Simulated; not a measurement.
Given:

BP:
```cif
data_B6P6
_chemical_formula_sum 'B6 P6'
_space_group_name_H-M_alt 'P 1'
_space_group_IT_number 1
_cell_length_a 5.57601
_cell_length_b 5.57601
_cell_length_c 5.57601
_cell_angle_alpha 90.000
_cell_angle_beta 90.000
_cell_angle_gamma 90.000
loop_
_space_group_symop_operation_xyz
  'x, y, z'
loop_
_atom_site_label
_atom_site_type_symbol
_atom_site_fract_x
_atom_site_fract_y
_atom_site_fract_z
_atom_site_occupancy
B1 B 0.25000 0.00000 0.50000 1
B2 B 0.50000 0.25000 0.00000 1
B3 B 0.50000 0.75000 0.00000 1
B4 B 0.75000 0.00000 0.50000 1
B5 B 0.00000 0.50000 0.75000 1
B6 B 0.00000 0.50000 0.25000 1
P1 P 0.25000 0.50000 0.00000 1
P2 P 0.00000 0.25000 0.50000 1
P3 P 0.00000 0.75000 0.50000 1
P4 P 0.75000 0.50000 0.00000 1
P5 P 0.50000 0.00000 0.75000 1
P6 P 0.50000 0.00000 0.25000 1
```

This is the r²SCAN-relaxed structure.

Question: All from DFT-r²SCAN with PAW potentials, unless another level is named. Predict the Bader charges.

Answer: B +0.53, P -0.53 e.

Space group Pm-3n. The start of the workflow was typed in or built on a structure type; neither database checked (COD, Materials Project) lists it. It is not the phase usual at ambient conditions (space group No. 216). Symmetry was held in the r²SCAN relaxation; whether a distortion lowers the energy is not shown.

Potentials: the later of the program's two PAW sets.
